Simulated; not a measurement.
Relaxed MgSe (rock salt):

```
MgSe
1.0
    0.00000     2.73611     2.73611
    2.73611     0.00000     2.73611
    2.73611     2.73611     0.00000
Se Mg
1 1
Cartesian
  0.00000   0.00000   0.00000
  2.73611   2.73611   2.73611
```

The atoms are displaced by Q × the pattern below (from a DFPT mode at Γ, largest move 1; Q in Å), at fixed cell. It is one choice among 3 degenerate patterns.

```csv
atom,x,y,z
Se1,0.000,0.000,-0.308
Mg2,0.000,0.000,1.000
```

Computed with r2SCAN (plane waves to 500 eV, PAW, scalar-relativistic). k mesh 10×10×10 (Γ-centred), Fermi-Dirac smearing 0.05 eV. MgSe was relaxed with its symmetry unable to fall.

| Q (Å) | −dE/dQ from forces (eV/Å) |
|---|---|
| -0.180 | 0.945 |
| -0.150 | 0.725 |
| -0.120 | 0.539 |
| -0.090 | 0.381 |
| -0.060 | 0.243 |
| -0.030 | 0.118 |
| 0.000 | 0.000 |
| 0.030 | -0.118 |
| 0.060 | -0.243 |
| 0.090 | -0.381 |
| 0.120 | -0.539 |
| 0.150 | -0.725 |
| 0.180 | -0.945 |

Problem. What harmonic wavenumber does the curvature at Q = 0 give?

Solution. 183 cm⁻¹. E″ = 3.89 eV/Å², M = Σ mᵢ|uᵢ|² = 31.8 u, ν̃ = 521.5·√(|E″|/M).

(A displaced cell: forces are minus the slopes of the energy, force constants its curvatures, and phonons follow from these.)
